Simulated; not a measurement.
MoIr:
```cif
data_Ir2Mo2
_chemical_formula_sum 'Ir2 Mo2'
_space_group_name_H-M_alt 'Pmma'
_space_group_IT_number 51
_space_group_name_Hall '-P 2a 2a'
_cell_length_a 4.41194
_cell_length_b 2.74555
_cell_length_c 4.79475
_cell_angle_alpha 90.000
_cell_angle_beta 90.000
_cell_angle_gamma 90.000
loop_
_atom_site_label
_atom_site_type_symbol
_atom_site_symmetry_multiplicity
_atom_site_Wyckoff_symbol
_atom_site_fract_x
_atom_site_fract_y
_atom_site_fract_z
_atom_site_occupancy
Ir1 Ir 2 f 0.25000 0.50000 0.67457 1
Mo1 Mo 2 e 0.25000 0.00000 0.17052 1
```

Relaxed at zero pressure with plane-wave PAW PBEsol.

### Question
The volume is raised by 3 % and shape and atoms relax at that volume. What pressure results, and how do the axes share the change?

### Answer
-9.3 GPa; a 0.9 %, b 1.0 %, c 1.1 %; the energy rises by 13 meV/atom.

### Question
Give the new structure.

### Answer

Space group Pmma (No. 51); a = 4.452 Å, b = 2.773 Å, c = 4.846 Å, α = 90.00°, β = 90.00°, γ = 90.00°

```tsv
atom	site	symmetry	x	y	z
Ir	2f	mm2	0.2500	0.5000	0.6752
Mo	2e	mm2	0.2500	0.0000	0.1707
```

The phase is kept; no other phase was compared at this pressure.

The workflow started from an entry of the Crystallography Open Database (COD). Its standing as an ambient phase is unchecked. The PBEsol relaxation kept the symmetry of its start; its stability against distortions is not shown here. The run is not spin-polarised. Axis ratios of metals converge slowly with the k-mesh, so a and c are less sure than the volume. Spin–orbit coupling is left out wherever it is not named.

Potentials: the later of the program's two PAW sets.
